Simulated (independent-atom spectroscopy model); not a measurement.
**Angle-resolved photoemission from 0.39 nm ZrN on Si**

Model calculation of the angle-resolved photoelectron peak ratio of a uniform film on a substrate, with effective attenuation lengths from TPP-2M inelastic mean free paths (nominal band gaps) corrected for elastic scattering by the single-scattering albedo, Dirac-Hartree-Slater cross sections, magic-angle geometry in the dipole approximation. Angles are from the surface normal. Film ZrN (6.7 g/cm³) on Si (2.33 g/cm³), photon energy 9251.7 eV, peaks Zr 2s (film) and Si 1s (substrate).

Attenuation lengths: 7.90 nm for the film peak in the film, 8.61 nm for the substrate peak in the film and 12.1 nm in the substrate.

The ratio is R = R∞·[1 − exp(−d/(L_f cos θ))]/exp(−d/(L_s cos θ)), with L_f and L_s the first two lengths and R∞ = 1.249 the ratio of the bulk signals, which holds the third.

```
emission angle (°)  film/substrate ratio
                 0                0.0630
                10                0.0640
                20                0.0671
                30                0.0730
                40                0.0828
                45                0.0899
                50                0.0991
                55                 0.112
```
